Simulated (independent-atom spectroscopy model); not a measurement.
## X-ray reflectivity of WS₂ / MgO

Calculated: specular X-ray reflectivity by Parratt recursion with Névot-Croce roughness and Henke factors; no beam divergence or background; θ is the grazing angle of incidence, not 2θ. Photon energy 8047.8 eV; layers from the top.

| layer | density (g/cm³) | thickness (nm) | roughness of its top (nm) |
| --- | --- | --- | --- |
| WS₂ | 7.42 | 3.4 | 0.68 |
| MgO | 3.58 | substrate | 0.33 |

| θ (°) | log₁₀ R |
| --- | --- |
| 0.1 | -0.02 |
| 0.15 | -0.03 |
| 0.2 | -0.04 |
| 0.25 | -0.07 |
| 0.3 | -0.55 |
| 0.35 | -0.88 |
| 0.4 | -1.10 |
| 0.45 | -1.29 |
| 0.5 | -1.46 |
| 0.55 | -1.61 |
| 0.6 | -1.77 |
| 0.65 | -1.92 |
| 0.7 | -2.07 |
| 0.75 | -2.22 |
| 0.8 | -2.38 |
| 0.85 | -2.54 |
| 0.9 | -2.71 |
| 0.95 | -2.89 |
| 1 | -3.09 |
| 1.05 | -3.30 |
| 1.1 | -3.53 |
| 1.15 | -3.79 |
| 1.2 | -4.10 |
| 1.25 | -4.46 |
| 1.3 | -4.93 |
| 1.35 | -5.49 |
| 1.4 | -5.53 |
| 1.45 | -5.18 |
| 1.5 | -4.93 |
| 1.55 | -4.78 |
| 1.6 | -4.70 |
| 1.65 | -4.65 |
| 1.7 | -4.63 |
| 1.75 | -4.64 |
| 1.8 | -4.67 |
| 1.85 | -4.71 |
| 1.9 | -4.77 |
| 1.95 | -4.84 |
| 2 | -4.92 |
| 2.05 | -5.01 |

The reflectivity stays below one half from 0.3° on. Away from its ends the grid shows 1 minimum deeper than 0.02 in log₁₀ R, and log₁₀ R is -5.0 at 2.05°.
